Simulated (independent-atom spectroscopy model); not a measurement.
# Microprobe k-ratios of Zn₂InGaO₅

Material: Zn₂InGaO₅, density 5.953 g/cm³ (from a DFT-relaxed cell). k-ratios are calculated against notional pure-element standards by Monte Carlo with 8000 tracks; absorption is included, secondary fluorescence is not, and H to Be give no line. Absorption of lines under 1 keV comes from tables that are poor there, so their k-ratios are uncertain by tens of per cent; lines near an edge of the matrix are ill-defined too.

Beam 25 keV at normal incidence, take-off angle 52.5°.

```
 line  mass share (%)  k-ratio  k / mass fraction  escaping fraction  mean depth (nm)
Zn Kα            33.1    0.318               0.96               0.97              550
In Lα            29.0    0.253               0.87               0.79              670
Ga Kα            17.6    0.165               0.94               0.97              540
 O Kα            20.2   0.0485               0.24               0.09              760
```

Run: 1.2 s of CPU time on 1 thread of Intel(R) Xeon(R) Processor @ 2.60GHz (shared host), peak memory 0.87 GiB. The time includes the standards where they had not yet been cached.
